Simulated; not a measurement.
**Cs3TeP3: a bulk modulus from differences**

The structure comes from a generated guess, relaxed at this level; another structure or a mixture of phases may lie lower.

Theory: DFT PBE, scalar-relativistic, plane waves, PAW. The final run on the 7-atom cell used 420 eV, a Γ-centred 6×6×4 mesh, 0.10 eV smearing and no spin polarisation.

```
CELL_PARAMETERS angstrom
7.03866 0.00000 0.00000
-3.51933 6.09566 0.00000
0.00000 0.00000 7.34159
ATOMIC_POSITIONS crystal
Cs 0.00000 0.00000 0.93057
Cs 0.33333 0.66667 0.06998
Cs 0.66667 0.33333 0.50911
Te 0.66667 0.33333 0.01146
P 0.23057 0.76943 0.57162
P 0.23057 0.46114 0.57162
P 0.53886 0.76943 0.57162
```

The cell was set to several volumes, with shape and atoms relaxed at each where symmetry leaves them free. Pressure is positive in compression, and energies count from the lowest row. No row has a gap on its mesh.

| row | V (Å³/atom) | P (GPa) | ΔE (meV/atom) |
| --- | --- | --- | --- |
| 1 | 39.599 | 1.42 | 20.5 |
| 2 | 40.949 | ? | ? |
| 3 | 42.299 | 0.61 | 4.4 |
| 4 | 43.649 | 0.29 | 1.0 |
| 5 | 44.999 | 0.01 | 0.0 |
| 6 | 46.349 | -0.23 | 1.2 |
| 7 | 47.699 | -0.43 | 4.2 |
| 8 | 49.499 | -0.65 | 10.5 |

Question: Find B = −V·ΔP/ΔV from rows 4 and 6 and from rows 1 and 3, and from the two its slope B′ and its value B0 at zero pressure.

Answer: Rows 4 and 6 give −(43.649 + 46.349)/2 × (-0.23 − (0.29))/(46.349 − 43.649) = 8.7 GPa at a mean pressure of 0.03 GPa. Rows 1 and 3 give −(39.599 + 42.299)/2 × (0.61 − (1.42))/(42.299 − 39.599) = 12.3 GPa at a mean pressure of 1.01 GPa. So B′ = (12.3 − 8.7)/(1.01 − (0.03)) = 3.67 and B0 = 8.7 − 3.67 × (0.03) = 8.6 GPa. A third-order Birch–Murnaghan fit to all the energies gives B0 = 8.5 GPa and B′ = 4.2.

Question: Estimate the pressure and energy of row 2.

Answer: From row 5, V0 = 44.999 × (1 + (0.01)/8.6) = 45.051 Å³/atom. Murnaghan's form P = (B0/B′)·[(V0/V)^B′ − 1] gives (8.6/3.67) × [(45.051/40.949)^3.67 − 1] = 0.98 GPa; the computed pressure is 0.99 GPa, so the estimate is off by -0.01 GPa. The work of compression from row 3, with the mean of the two pressures, gives ΔE = 4.4 + (0.98 + 0.61)/2 × (42.299 − 40.949)/160.2 × 1000 = 11.1 meV/atom (1 eV/Å³ = 160.2 GPa); the computed value is 10.7 meV/atom.

Spin–orbit coupling, which can matter for Te, is left out. All volumes keep the k mesh of the relaxed cell. A later test with randomly moved atoms came back to the same energy, though modes that don't fit the test's cell weren't probed.

Cost: 9 of the runs behind this (inputs of 7 atoms; 1 unconverged or failed) lasted 2.2 to 3.8 min of wall time each (median 2.7 min), on one thread of Arm Neoverse V1. For example: PBE cell relaxation, 2.2 min; PBE fixed-volume relaxation (7 runs), 2.3 to 3.8 min each. Launch command: `dft run input.yaml --threads 1 --pin off --max-ram 2560MiB --backend cpu --events-out ev --progress --plain --runs-dir out`. This isn't a like-for-like benchmark. The hosts were shared with other jobs. The program was a development build.
